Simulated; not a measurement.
In plane-wave PAW PBEsol, MoAs$_{2}$ in the monoclinic phase (C2/m; Mo on 4i, As on 4i, As on 4i) relaxes to a = 9.039 Å, b = 3.278 Å, c = 7.678 Å, β = 119.2°. Its formation energy from the elements is -0.31 eV/atom, with no fitted shifts.

Electronic character: metallic (no gap).

The bulk modulus is 153 GPa.

The first step of the workflow began from a Materials Project structure, measured or hypothetical; the Crystallography Open Database copy checked does not list it. COD files the formula under space group No. 5. Whether it is the stable phase at ambient conditions was not checked. Symmetry was held in the PBEsol relaxation; whether a distortion lowers the energy is not shown. No spin polarisation was allowed. The references are the lowest solids computed at this level, not always the standard phases. Spin–orbit coupling is left out wherever it is not named.

Potentials: the later of the program's two PAW sets.
